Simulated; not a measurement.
## Notes on EuF2

```yaml
crystal:
  lattice:
    - [0.00000, 2.95547, 2.95547]
    - [2.95547, 0.00000, 2.95547]
    - [2.95547, 2.95547, 0.00000]
  atoms:
    - { symbol: Eu, position: [0.00000, 0.00000, 0.00000] }
    - { symbol: F, position: [0.25000, 0.25000, 0.25000] }
    - { symbol: F, position: [0.75000, 0.75000, 0.75000] }
```

The numbers come from plane-wave PAW DFT: PBEsol, with U_eff = 4.04 eV on Eu f (all-electron-ortho-atomic projectors), collinear spin, 420 eV, 7×7×7 Γ-centred k points, gaussian occupations (width 0.0122 eV). Nothing was relaxed.

Magnetic state (reached from a saved solution, and it need not be the lowest): Eu1 up.

**Question.** Which orbitals make up the band edges?

**Answer.** Within 0.7 eV of the edges, the states project mainly on Eu f (99 %) below the gap and on Eu s (75 %) and F s (15 %) above it.

**Question.** How large are the moments?

**Answer.** Eu1 +6.96 μB of spin moment in Bader basins; net size 7.00 μB a cell.

**Question.** What is the band gap?

**Answer.** The gap is 1.42 eV, indirect or between spins (the least direct gap found is 1.53 eV). A semilocal functional usually gives too small a gap.

**Question.** Are the atoms at rest?

**Answer.** The forces vanish by the symmetry of the sites.

Origin: a known structure type with other elements, at an estimated volume, so it need not be a known compound.

The run behind this (3 atoms in its input) took 15 s on one thread (processor not recorded). The program was a development build.
